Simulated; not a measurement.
Phonons of a relaxed structure of Be by density-functional perturbation theory (low response-accuracy setting, no LO–TO term) at Γ and zone-boundary points with q components 0 or ½ of the primitive reciprocal vectors. Level of theory: r2SCAN (plane waves to 500 eV, PAW, scalar-relativistic). Γ-centred k-mesh 24×24×14, Fermi–Dirac smearing 0.05 eV. The values are rounded to 5 cm⁻¹; in metals and narrow-gap cells they move by 10 % and more with mesh and smearing.

```
CELL_PARAMETERS angstrom
      2.26310     0.00000     0.00000
     -1.13155     1.95990     0.00000
      0.00000     0.00000     3.56298
ATOMIC_POSITIONS crystal
  Be 0.33333 0.66667 0.75000
  Be 0.66667 0.33333 0.25000
```

Space group P6₃/mmc (No. 194), hcp (Mg type).

```tsv
q	wavenumbers (cm⁻¹; i marks imaginary)
Γ	0 (×3), 465 (×2), 715
M (½, 0, 0)	410, 440, 595, 605, 620, 625
A (0, 0, ½)	365 (×4), 515 (×2)
L (½, 0, ½)	505 (×2), 530 (×2), 675 (×2)
```

Task: What do these wavenumbers say about the structure?

Result: No instability shows at these points (nothing beyond 15i cm⁻¹, the threshold used here). Other wavevectors were not sampled, so this does not prove stability.

No spin polarisation in the result.
